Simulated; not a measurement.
Zr2F2N:
```xyz
5
Lattice="3.2971 0.0000 0.0000 -1.6485 2.8553 0.0000 0.0000 0.0000 36.0000" Properties=species:S:1:pos:R:3 pbc="T T F"
F      0.0000     1.9036    15.5110
Zr     1.6485     0.9518    16.8382
N      0.0000     0.0000    18.0000
Zr     0.0000     1.9036    19.1618
F      1.6485     0.9518    20.4890
```
Free-standing layer in the xy plane with vacuum along z and no interaction between images.

In-plane strain on the PBE-relaxed layer, atoms relaxed; PBE in a plane-wave PAW code. Strained cells keep their symmetry and size, so buckling under compression is not allowed; words on stability below refer to the unstrained layer.

```tsv
strain x / y (%)	ΔE (meV/atom)	tension xx (N/m)	tension yy (N/m)	thickness (Å)	work function (eV)
-4 / -4	___	___	___	___	___
-2 / -2	7.5	-2.40	-2.40	5.12	3.66
-1 / 0	0.8	-1.37	-0.61	5.00	3.59
0 / 0	0.0	0.00	0.00	4.98	3.59
1 / 0	___	___	___	___	___
2 / 2	9.4	3.91	3.91	4.89	3.59
4 / 4	37.1	7.41	7.41	4.81	3.60
```

Question: Complete the blanks.

Answer: 
- -4 / -4, ΔE (meV/atom): 27.0
- -4 / -4, tension xx (N/m): -6.48
- -4 / -4, tension yy (N/m): -6.48
- -4 / -4, thickness (Å): 5.25
- -4 / -4, work function (eV): 3.84
- 1 / 0, ΔE (meV/atom): 0.8
- 1 / 0, tension xx (N/m): 1.41
- 1 / 0, tension yy (N/m): 0.57
- 1 / 0, thickness (Å): 4.95
- 1 / 0, work function (eV): 3.59

Space group P-3m1 (M2XT2 MXene (fcc sites)-type). The layer was typed in or built on a layer type; whether it exists free-standing was not checked. The PBE relaxation kept the symmetry of its start; whether a distortion lowers the energy is not shown. The workflow began spin-polarised and lost its moments.

Potentials: the later of the program's two PAW sets.
